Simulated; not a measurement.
Values for one crystal, relaxed and computed with PBEsol in a plane-wave PAW code; other levels are named.

```yaml
volume_per_atom: 12.28 Å³
band_gap: 2.17 eV (direct)
hill_bulk_and_shear_moduli: 193 and 88.3 GPa
conduction_band_minimum: at Z (k = 0.000, 0.000, 0.500 in fractions of the reciprocal vectors)
Electron effective mass with spin–orbit coupling: 0.30, 0.61, 15 mₑ (principal values)
zone_centre_stability: no imaginary mode at Γ
HSE06 gap on the PBEsol cell: 3.74 eV
```

Q: Pick the material that matches.
A) Ca4Sb2O, I4/mmm (Ca on 4e, Ca on 4c, Sb on 4e, O on 2b)
B) CrCuO2, C2/m (Cu on 2a, Cr on 2d, O on 4i)
C) Ta2O5, Pbam (Ta on 4g, O on 4h, O on 2a, O on 4g)
D) Zn3InGaO6, R3m (Pearson symbol hR11)

A: C, Ta2O5, Pbam (Ta on 4g, O on 4h, O on 2a, O on 4g)

The first step of the workflow began from a Materials Project structure, measured or hypothetical; the Crystallography Open Database copy checked does not list it. COD files the formula under space group No. 49. Whether it is the stable phase at ambient conditions was not checked. The PBEsol relaxation kept the symmetry of its start. The run is not spin-polarised. Spin–orbit coupling is left out wherever it is not named.

Potentials: the later of the program's two PAW sets.
